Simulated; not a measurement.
The end point of a relaxation of La that started from the α-U structure (A20, Cmcm). This simple hcp cell is hypothetical: at ambient conditions La is double hcp. Space group P6₃/mmc (No. 194), AFLOW prototype A_hP2_194_c (A3, as in Mg). All values below come from r2SCAN (plane waves to 500 eV, PAW, scalar-relativistic).

Space group P6₃/mmc (No. 194); a = b = 3.8137 Å, c = 6.0327 Å, α = β = 90.00°, γ = 120.00°

```
atom  site  symmetry       x       y       z
----  ----  --------  ------  ------  ------
La      2c      -6m2  0.3333  0.6667  0.2500
```

Volume per atom: 37.99 Å³
Band gap: zero (metallic)
Density of states at the Fermi level: about 2.0 states/eV/atom (0.05 eV Fermi–Dirac broadening, 14×14×8 k-mesh)
Shortest distances: 3.734 Å (six neighbours), 3.814 Å (six neighbours) 
k-mesh: 14×14×8

The run was made without spin polarisation.

The run could not lose the symmetry of its start.
